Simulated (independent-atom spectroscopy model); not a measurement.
Calculated: specular X-ray reflectivity by Parratt recursion with Névot-Croce roughness and Henke factors; no beam divergence or background; θ is the grazing angle of incidence, not 2θ. Photon energy 8047.8 eV (λ = 1.5406 Å).

**Question.** A film of Fe lies on Si (density 2.33 g/cm³, roughness 0.26 nm). What thickness, density and surface roughness give this curve?

```csv
θ (°),log₁₀ R
0.1,-0.03
0.15,-0.06
0.2,-0.09
0.25,-0.22
0.3,-0.35
0.35,-0.51
0.4,-0.70
0.45,-0.93
0.5,-1.21
0.55,-1.55
0.6,-1.98
0.65,-2.54
0.7,-3.23
0.75,-3.16
0.8,-2.83
0.85,-2.67
0.9,-2.62
0.95,-2.66
1,-2.75
1.05,-2.91
1.1,-3.14
1.15,-3.46
1.2,-3.93
1.25,-4.84
1.3,-5.23
1.35,-4.32
1.4,-3.99
1.45,-3.84
1.5,-3.79
1.55,-3.82
1.6,-3.90
1.65,-4.04
1.7,-4.25
1.75,-4.55
1.8,-4.96
1.85,-5.46
1.9,-5.46
1.95,-5.11
2,-4.88
2.05,-4.76
```

**Answer.** The curve was made with thickness 7.22 nm, density 6.69 g/cm³ and roughness 0.6 nm. In a fit the fringe spacing fixes the thickness, the fringe contrast, and the critical angle where the film's is the higher one, the density, and the decay at high angle the roughness. Three successive clear minima on this grid, from 0.7° to 1.85°, give λ/(2Δsin θ) ≈ 7.7 nm without a refraction correction.
